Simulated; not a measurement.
Given:

RbBr:
```
CELL_PARAMETERS angstrom
      0.00000     3.48745     3.48745
      3.48745     0.00000     3.48745
      3.48745     3.48745     0.00000
ATOMIC_POSITIONS crystal
  Rb 0.00000 0.00000 0.00000
  Br 0.50000 0.50000 0.50000
```

This is the HSE06-relaxed structure.

Q: All from HSE06 (plane waves, PAW), unless another level is named. Predict the band gap.

A: 5.38 eV (direct).

Q: Give the valence-band maximum.

A: at Γ.

Space group Fm-3m (rock salt). The HSE06 relaxation kept the symmetry of its start. The hybrid was solved on a coarse mesh, the path and, where they were found, the r²SCAN edge points; its band edges are the extreme levels among these. Spin–orbit coupling is left out wherever it is not named.

Potentials: the later of the program's two PAW sets.
